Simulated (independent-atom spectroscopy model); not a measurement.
## X-ray reflectivity of BN / Ga₂O₃ / TiN / HfN / Si

Model calculation of the specular X-ray reflectivity by Parratt recursion with Névot-Croce roughness and Henke factors; no beam divergence or background; θ is the grazing angle of incidence, not 2θ. Photon energy 8047.8 eV; layers from the top.

```
layer  density (g/cm³)  thickness (nm)  roughness of its top (nm)
   BN             2.07            29.7                       0.19
Ga₂O₃             5.25            3.54                       0.12
  TiN              4.8            5.94                       0.18
  HfN            12.44            6.66                       0.34
   Si             2.33       substrate                       0.25
```

```
θ (°)  log₁₀ R
 0.07     0.00
 0.09     0.00
 0.11     0.00
 0.13     0.00
 0.15     0.00
 0.17     0.00
 0.19     0.00
 0.21    -0.01
 0.23    -0.05
 0.25    -0.06
 0.27    -0.04
 0.29    -0.07
 0.31    -0.14
 0.33    -0.17
 0.35    -0.18
 0.37    -0.28
 0.39    -0.52
 0.41    -0.65
 0.43    -0.64
 0.45    -0.77
 0.47    -0.87
 0.49    -0.76
 0.51    -0.70
 0.53    -0.77
 0.55    -0.93
 0.57    -1.04
 0.59    -1.07
 0.61    -1.17
 0.63    -1.45
 0.65    -1.90
 0.67    -2.19
 0.69    -2.20
 0.71    -2.48
 0.73    -3.33
 0.75    -2.84
 0.77    -2.46
 0.79    -2.55
 0.81    -3.10
 0.83    -3.78
 0.85    -3.12
```

The reflectivity stays below one half from 0.39° on. Away from its ends the grid shows 3 minima deeper than 0.02 in log₁₀ R, and log₁₀ R is -3.1 at 0.85°.
